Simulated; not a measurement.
According to the unnamed program at the HSE06 level (PAW), Ba$_{2}$HfO$_{4}$ in the tetragonal phase (I4/mmm; Ba on 4e, Hf on 2a, O on 4c, O on 4e) relaxes to a = 4.167 Å, c = 13.434 Å. Hf has 6 nearest neighbours from 2.08 Å (octahedral).

The Kohn–Sham gap is 4.86 eV (indirect).

The workflow started from a Materials Project entry (that database holds measured and hypothetical structures alike); the Crystallography Open Database copy checked does not list it. Its standing as an ambient phase is unchecked. The HSE06 relaxation kept the symmetry of its start; whether a distortion lowers the energy is not shown. No spin polarisation was allowed. The hybrid was solved on a coarse mesh, the path and, where they were found, the r²SCAN edge points; its band edges are the extreme levels among these. Spin–orbit coupling is left out wherever it is not named.

Potentials: the later of the program's two PAW sets.
